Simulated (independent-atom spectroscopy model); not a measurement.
Model calculation of the angle-resolved photoelectron peak ratio of a uniform film on a substrate, with effective attenuation lengths from TPP-2M inelastic mean free paths (nominal band gaps) corrected for elastic scattering by the single-scattering albedo, Dirac-Hartree-Slater cross sections, magic-angle geometry in the dipole approximation. Angles are from the surface normal. Film Bi₂Se₃ (6.4 g/cm³) on GaAs (5.32 g/cm³), photon energy 5414.7 eV, peaks Bi 3d5/2 (film) and As 2p3/2 (substrate).

Attenuation lengths: 4.39 nm for the film peak in the film, 6.06 nm for the substrate peak in the film and 6.23 nm in the substrate.

Q: The model is R = R∞·[1 − exp(−d/(L_f cos θ))]/exp(−d/(L_s cos θ)), with L_f and L_s the lengths of the film and substrate peaks in the film, and R∞ = 2.232 the ratio of the two bulk signals. How thick is the film?

```csv
emission angle (°),film/substrate ratio
0,0.710
10,0.721
20,0.759
30,0.829
40,0.948
45,1.04
50,1.15
55,1.31
```

A: d = 1.3 nm. At normal emission 1 − exp(−d/L_f) = 0.257 and exp(−d/L_s) = 0.807, which gives R ≈ 0.710.
